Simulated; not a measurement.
Ru:
```xyz
2
Lattice="3.5211 0.0000 0.0000 -1.7606 3.0494 0.0000 0.0000 0.0000 28.0000" Properties=species:S:1:pos:R:3 pbc="T T F"
Ru     0.0000     2.0329    13.4738
Ru     1.7606     1.0165    14.5262
```
The run is spin-polarised; directions of the spins, atom by atom: ↑ ↑.
Free-standing layer in the xy plane with vacuum along z and no interaction between images.

Relaxed with r²SCAN+D4.

**Question.** Tabulate the total density of states from DFT-r²SCAN+D4 with PAW potentials.

**Answer.** States/eV per cell of 2 atoms, means over 0.25 eV bins, energy of the bin centre from the Fermi level.

| E (eV) | total |
|---|---|
| -5.60 | 0.00 |
| -5.35 | 2.74 |
| -5.10 | 1.33 |
| -4.85 | 4.04 |
| -4.60 | 2.68 |
| -4.35 | 4.15 |
| -4.10 | 4.60 |
| -3.85 | 5.36 |
| -3.60 | 3.17 |
| -3.35 | 4.04 |
| -3.10 | 2.68 |
| -2.85 | 4.31 |
| -2.60 | 3.63 |
| -2.35 | 2.76 |
| -2.10 | 2.10 |
| -1.85 | 2.97 |
| -1.60 | 1.59 |
| -1.35 | 2.14 |
| -1.10 | 1.24 |
| -0.85 | 1.32 |
| -0.60 | 1.31 |
| -0.35 | 2.19 |
| -0.10 | 3.84 |
| 0.15 | 1.34 |
| 0.40 | 2.66 |
| 0.65 | 2.31 |
| 0.90 | 4.57 |
| 1.15 | 5.73 |
| 1.40 | 2.92 |
| 1.65 | 4.05 |
| 1.90 | 1.55 |
| 2.15 | 0.66 |
| 2.40 | 0.58 |
| 2.65 | 0.54 |
| 2.90 | 0.74 |
| 3.15 | 0.82 |
| 3.40 | 1.26 |
| 3.65 | 0.99 |
| 3.90 | 1.03 |
| 4.15 | 1.34 |

Space group P-3m1 (buckled honeycomb). The layer was typed in or built on a layer type; whether it exists free-standing was not checked. The cell was relaxed with r²SCAN+D4 under the symmetry of its start; whether a distortion lowers the energy is not shown. Spin order of the final state: ferromagnetic, not a proven ground state. A start with opposite moments on the two atoms lost its moments and ended higher in energy. Other orbital occupations within this spin state were not tried. The pairwise dispersion correction was not fitted to metals. Spin–orbit coupling is left out wherever it is not named.

Potentials: the later of the program's two PAW sets.
